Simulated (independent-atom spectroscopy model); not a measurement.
# X-ray fluorescence of SmCoGe

Material: SmCoGe, density 8.46 g/cm³ (from a DFT-relaxed cell). Calculated with the Sherman equation for a thick sample under monochromatic light: primary fluorescence only, ideal detector. Only a fixed set of main lines is modelled (Kα, Kβ; from Sc Lℓ, Lη, Lα, Lβ1-4,6,15, Lγ1-3; from Gd Mα and Mβ, which are rough), and Siegbahn partners within 80 eV are merged at their weighted mean. Lines under 1 keV or 0.3 % are left out.

Conditions: 17.479 keV photons, incidence 45°, take-off 45° from the surface.

```tsv
energy (keV)	assignment	relative intensity	depth (μm)
4.993	Sm Lℓ	0.68	2.5
5.589	Sm Lη	0.33	3.2
5.633	Sm Lα1,2	21.7	3.3
6.196	Sm Lβ4	2.9	3.9
6.206	Sm Lβ1	15.8	3.9
6.317	Sm Lβ3	4.4	4.1
6.587	Sm Lβ2,15	4.9	4.4
6.925	Co Kα1,2	31.0	2.7
7.183	Sm Lγ1	2.0	2.9
7.482	Sm Lγ2,3	1.1	2.6
7.649	Co Kβ1,3	4.1	2.7
9.876	Ge Kα1,2	100.0	3.5
10.980	Ge Kβ1,3	17.6	4.2
11.101	Ge Kβ2	0.39	4.3
```

The depth is the 1/e sampling depth of each line in this geometry.
